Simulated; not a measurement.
PtSe2: field gradients at two levels of theory

Cell: a structure deposited in the COD, ions relaxed with PBE at fixed cell.

```
Pt Se
1.0
     3.72780    0.00000    0.00000
    -1.86390    3.22837    0.00000
     0.00000    0.00000    5.03130
Pt Se
1 2
Direct
  0.00000 0.00000 0.00000
  0.33333 0.66667 0.26021
  0.66667 0.33333 0.73979
```

Atom numbers follow the list; atoms alike are taken as one site, whose name carries the number of the first.

First run. Level of theory: DFT, PBE, plane waves and PAW, scalar-relativistic, 420 eV cutoff, Γ-centred 14×14×9 k-points, Fermi–Dirac smearing 0.05 eV.

```json
{"site": "Pt", "atom": "1", "V_zz (10²¹ V/m²)": "8.76", "η": "0.00"}
{"site": "Se", "atom": "2", "V_zz (10²¹ V/m²)": "-2.94", "η": "0.00"}
```

Second run. The same atoms and settings, except that the functional is PBEsol.

**Question.** Given the first result, estimate the second.

**Answer.** 

```
site  atom   V_zz     η  change of V_zz
  Pt     1   9.03  0.00           +0.27
  Se     2  -2.61  0.00           +0.33
```

The largest change of V_zz is on Se, from -2.94 to -2.61. In per cent, |V_zz| changes by +3 on Pt, -11 on Se (all sites that start above 2).

The run finds no gap above 0.1 eV (a metal, or nearly one), so the gradients can move by 10 % or more with the k-mesh. Spin–orbit coupling is left out, which by the program's warning shifts gradients at and beside heavy atoms such as Pt by some per cent, and by up to a factor of two.
For the first run: At this cell the principal stresses reach 5 GPa in size with PBE, which can matter for small gradients.

Time and hardware: of two timed runs behind this (inputs of 3 atoms), the shorter took 14 s of wall time and the longer 36 s, on one thread of Intel Xeon Platinum 8488C (Sapphire Rapids). Launch command: `dft run input.yaml --threads 1 --pin off --max-ram 3072MiB --backend cpu --events-out ev --progress --plain --runs-dir out`. The hosts were shared, so the times are rough. The program was a development build.
